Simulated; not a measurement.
LuSbO4 — 123Sb NMR of the central transition

Cell: a Materials Project structure (computed, not necessarily an observed phase).

Space group P2_1/c (No. 14); a = 7.5044, b = 5.2377, c = 7.3849 Å, β = 98.41°.

```
site  Wyckoff  site symmetry       x       y       z
  Lu       4e              1  0.6450  0.2727  0.8826
  Sb       4e              1  0.1644  0.2328  0.3095
  O9       4e              1  0.9299  0.0950  0.8104
 O11       4e              1  0.8272  0.6093  0.9365
 O17       4e              1  0.3914  0.0285  0.3228
 O21       4e              1  0.6807  0.4787  0.6140
```

One atom of each set is listed.

All values are calculated (DFT, r2SCAN, plane waves and PAW, scalar-relativistic, 500 eV cutoff, Γ-centred 3×4×3 k-points, Fermi–Dirac smearing 0.02 eV), not measured.

123Sb has I = 7/2 and Q = -692.0 mb (Pyykkö 2018); at 28.2 T its Larmor frequency is ν₀ = 156.6 MHz (from the bare nuclear moment; shielding lowers the observed one by a per cent or two). Only the quadrupole interaction is simulated: positions count from each site's isotropic chemical shift, and shift anisotropy, dipolar and J coupling are left out.

Task: Simulate the second-order pattern (static powder, Gaussian broadening 60 kHz) of site Sb (6 O at 1.94–2.01 Å).

Result: The calculation gives C_Q = -102 MHz and η = 0.48, so ν_Q = 7.27 MHz and the centre of gravity lies at -1159 ppm (-181 kHz).

offset (kHz), height and a bar:
```
   -913.0          0 
   -876.5          2 #
   -840.1         15 ####
   -803.7         34 ##########
   -767.3         42 #############
   -730.9         44 #############
   -694.5         45 #############
   -658.1         47 ##############
   -621.7         48 ###############
   -585.2         51 ###############
   -548.8         53 ################
   -512.4         56 #################
   -476.0         59 ##################
   -439.6         63 ###################
   -403.2         68 ####################
   -366.8         75 #######################
   -330.3         89 ###########################
   -293.9        100 ##############################
   -257.5         91 ###########################
   -221.1         79 ########################
   -184.7         73 ######################
   -148.3         70 #####################
   -111.9         68 #####################
    -75.4         68 ####################
    -39.0         67 ####################
     -2.6         66 ####################
     33.8         61 ##################
     70.2         58 #################
    106.6         62 ###################
    143.0         71 #####################
    179.5         91 ###########################
    215.9         99 ##############################
    252.3         70 #####################
    288.7         50 ###############
    325.1         44 #############
    361.5         40 ############
    397.9         32 ##########
    434.3         14 ####
    470.8          2 #
    507.2          0
```

The largest force is 0.3 eV/Å, so the atoms aren't at the calculated equilibrium and relaxing them would move these values. Without spin–orbit coupling (the program notes it for Sb) the gradients can shift by some per cent, and by up to a factor of two, as the program warns. With these PAW files V_zz is typically within 2 to 3 % of all-electron values, but misses above 10 % occur on Sb.

The run took 80 s of wall time (80 s of CPU time) and 1.5 GiB at its peak, on 1 thread of Intel Xeon 6975P-C (Granite Rapids) (x86_64; 32 cores open to the job, memory cap 2.5 GiB, no GPU), a shared host with a load of 0.6 a core.
